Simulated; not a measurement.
Ag$_{2}$S:
```cif
data_Ag2S
_chemical_formula_sum 'Ag2 S1'
_space_group_name_H-M_alt 'P 1'
_space_group_IT_number 1
_cell_length_a 4.30626
_cell_length_b 4.30626
_cell_length_c 4.30626
_cell_angle_alpha 60.000
_cell_angle_beta 60.000
_cell_angle_gamma 60.000
loop_
_space_group_symop_operation_xyz
  'x, y, z'
loop_
_atom_site_label
_atom_site_type_symbol
_atom_site_fract_x
_atom_site_fract_y
_atom_site_fract_z
_atom_site_occupancy
Ag1 Ag 0.75000 0.75000 0.75000 1
Ag2 Ag 0.25000 0.25000 0.25000 1
S1 S 0.00000 0.00000 0.00000 1
```

PBEsol in a plane-wave PAW code gives no gap without spin–orbit coupling.

Q: What happens when spin–orbit coupling is switched on?

A: A gap of about 0.04 eV opens (the smaller of those on the k-mesh and on the standard path; no search for the edges was made).

Space group Fm-3m (anti-fluorite). The workflow started from a Materials Project entry (that database holds measured and hypothetical structures alike); the Crystallography Open Database copy checked does not list it. COD files the formula under space group No. 4, 14. Whether it is the stable phase at ambient conditions was not checked. The PBEsol relaxation kept the symmetry of its start; whether a distortion lowers the energy is not shown. No spin polarisation was allowed. A small band overlap can be real or an error of a semilocal functional.

Potentials: the later of the program's two PAW sets.
